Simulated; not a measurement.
Values for one crystal, relaxed and computed with PBEsol (plane waves, PAW); other levels are named.

```yaml
volume_per_atom: 10.30 Å³
electronic_character: metallic (no gap)
zone_centre_stability: unstable, softest mode 425i cm⁻¹
Pressure derivative B′: 4.6
Density of states at the Fermi level: 2.1 states/eV per atom (mean over ±0.08 eV)
mechanical_stability: unstable (C has a negative eigenvalue)
Elastic constants (relaxed ions, GPa): C11 = 497, C12 = 271, C44 = -102
```

Question: Pick the material that matches.
A. TaAlB, Cmcm (Al on 4c, B on 4c, Ta on 4c)
B. GaRu3C, anti-perovskite
C. GaAs, rock salt
D. IrC, rock salt

Answer: D, IrC, rock salt

Space group Fm-3m (rock salt). The start of the workflow was typed in or built on a structure type; neither database checked (COD, Materials Project) lists it. Whether it is the stable phase at ambient conditions was not checked. The cell was relaxed with PBEsol under the symmetry of its start. The run is not spin-polarised. Its formation energy is positive at this level, so the cell may be metastable or incomplete. As this level gives no gap, shear constants depend on the k-mesh and smearing (Fermi–Dirac, 0.1 eV here). As this level gives no gap, phonon frequencies hold no LO–TO term and depend on the k-mesh and smearing (Fermi–Dirac, 0.1 eV here). Spin–orbit coupling is left out wherever it is not named.

Potentials: the earlier of the program's two PAW sets. The files were generated under PBE; for other functionals the program regenerates the frozen cores, and for LDA and PBEsol the local potential too.
